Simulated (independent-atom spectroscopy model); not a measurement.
k-ratios are calculated against notional pure-element standards by Monte Carlo with 8000 tracks; absorption is included, secondary fluorescence is not, and H to Be give no line.

Problem. At 10 keV and take-off angle 52.5° a compound of density 9.372 g/cm³ gives the k-ratios Hf Mα 0.357, Sb Lα 0.431, Te Lα 0.147. It holds only these elements. What is its simplest formula?

Solution. The composition follows by iterating the matrix correction: Hf₂Sb₃Te, with mass fractions Hf 42.0 %, Sb 43.0 %, Te 15.0 %. The matrix corrections, mass fraction over k-ratio, are Hf 1.18, Sb 1.00, Te 1.02; the escaping fractions of the generated X-rays are Hf 0.79, Sb 0.93, Te 0.94.

Run: 0.44 s of CPU time on 1 thread of Intel(R) Xeon(R) Processor @ 2.60GHz (shared host), peak memory 0.87 GiB. The time includes the standards where they had not yet been cached.
